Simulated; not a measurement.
The relaxed structure here is a generated cell of TiC: the first start was made by placing the elements on the sites of a structure type, and the end was not matched to a known phase here, so it may be hypothetical. Known forms of TiC include space group No. 225.

A relaxed structure of TiC. All values below come from PBE (plane waves to 420 eV, PAW, scalar-relativistic).

```
CELL_PARAMETERS angstrom
      5.13669    -2.82671     0.00000
      5.13669     2.82671     0.00000
     -0.03906     0.00000     3.08341
ATOMIC_POSITIONS crystal
  C  0.50000 0.50000 0.50000
  C  0.00000 0.00000 0.50000
  C  0.78759 0.78759 0.24085
  C  0.21241 0.21241 0.75915
  Ti 0.11888 0.62393 0.73903
  Ti 0.62393 0.11888 0.73903
  Ti 0.88112 0.37607 0.26097
  Ti 0.37607 0.88112 0.26097
```

Task: Find the space group and the Wyckoff positions (tolerance 0.01 Å).

Result: Space group C2/m (No. 12); a = 10.273 Å, b = 5.653 Å, c = 3.084 Å, α = γ = 90.00°, β = 90.73°

```json
[
 {"atom": "C", "site": "2d", "symmetry": "2/m", "x": "0.0000", "y": "0.5000", "z": "0.5000"},
 {"atom": "C", "site": "2c", "symmetry": "2/m", "x": "0.5000", "y": "0.5000", "z": "0.5000"},
 {"atom": "C", "site": "4i", "symmetry": "m", "x": "0.2124", "y": "0.0000", "z": "0.7592"},
 {"atom": "Ti", "site": "8j", "symmetry": "1", "x": "0.1286", "y": "0.2475", "z": "0.2610"}
]
```

Task: Give the shortest distances between elements (the closest pairs, up to four, under 3.6 Å).

Result: C–Ti 2.07 Å; C–C 2.31 Å; Ti–Ti 2.80 Å.

* **Volume per atom**: 11.19 Å³
* **Band gap**: no gap (metallic)
* **Density of states at the Fermi level**: about 0.27 states/eV/atom (0.05 eV Fermi–Dirac broadening, 10×10×15 k-mesh)

No spin polarisation in the result.

The run could not lose the symmetry of its start: the end is stationary, and may be a saddle point rather than a minimum.

It was reached from a disturbed copy of a Pmma (No. 51) cell, against which it lies -0.15 eV/atom.
